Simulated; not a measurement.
Q: SiC (rock salt, Fm-3m) is relaxed with r²SCAN (plane waves, PAW). What lattice parameters of the conventional cell result?

A: a = 4.028 Å.

Q: Is it a metal or does it have a gap at this level?

A: No gap at this level.

This is a known high-pressure phase of the composition, computed here at zero pressure and temperature. The cell was relaxed with r²SCAN under the symmetry of its start; its stability against distortions is not shown here. Its formation energy is positive at this level, so the cell may be metastable or incomplete.

Potentials: the earlier of the program's two PAW sets.
